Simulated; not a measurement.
According to DFT-PBEsol with PAW potentials, La2B in the trigonal phase (R-3m; La on 6c, B on 3a) relaxes to a = 3.837 Å, c = 19.637 Å. La has 3 nearest neighbours from 2.67 Å (trigonal pyramidal); B has 6 nearest neighbours from 2.67 Å (octahedral). Against the elements it lies at 0.17 eV/atom, with no fitted shifts.

Electronic character: metallic (no gap).

The highest mode at Γ lies at 394 cm⁻¹.

The start of the workflow was typed in or built on a structure type; neither database checked (COD, Materials Project) lists it. Whether it is the stable phase at ambient conditions was not checked. The PBEsol relaxation kept the symmetry of its start; its stability against distortions is not shown here. Its formation energy is positive at this level, so the cell may be metastable or incomplete. As this level gives no gap, phonon frequencies hold no LO–TO term and depend on the k-mesh and smearing (Fermi–Dirac, 0.1 eV here). The references are the lowest solids computed at this level, not always the standard phases. Scalar-relativistic: spin–orbit coupling is off unless named, which matters more the heavier the elements.

Potentials: the earlier of the program's two PAW sets. The files were generated under PBE; for other functionals the program regenerates the frozen cores, and for LDA and PBEsol the local potential too.
